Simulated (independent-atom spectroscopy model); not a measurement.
Model calculation of the angle-resolved photoelectron peak ratio of a uniform film on a substrate, with effective attenuation lengths from TPP-2M inelastic mean free paths (nominal band gaps) corrected for elastic scattering by the single-scattering albedo, Dirac-Hartree-Slater cross sections, magic-angle geometry in the dipole approximation. Angles are from the surface normal. Film NiO (5.91 g/cm³) on MgO (3.58 g/cm³), photon energy 1253.6 eV, peaks Ni 2p3/2 (film) and Mg 2s (substrate).

Attenuation lengths: 0.751 nm for the film peak in the film, 1.80 nm for the substrate peak in the film and 2.41 nm in the substrate.

Question: The model is R = R∞·[1 − exp(−d/(L_f cos θ))]/exp(−d/(L_s cos θ)), with L_f and L_s the lengths of the film and substrate peaks in the film, and R∞ = 7.134 the ratio of the two bulk signals. How thick is the film?

| emission angle (°) | film/substrate ratio |
| --- | --- |
| 0 | 8.30 |
| 10 | 8.43 |
| 20 | 8.84 |
| 30 | 9.62 |
| 40 | 10.9 |
| 45 | 11.9 |
| 50 | 13.3 |
| 55 | 15.1 |

Answer: d = 0.91 nm. At normal emission 1 − exp(−d/L_f) = 0.703 and exp(−d/L_s) = 0.604, which gives R ≈ 8.30.
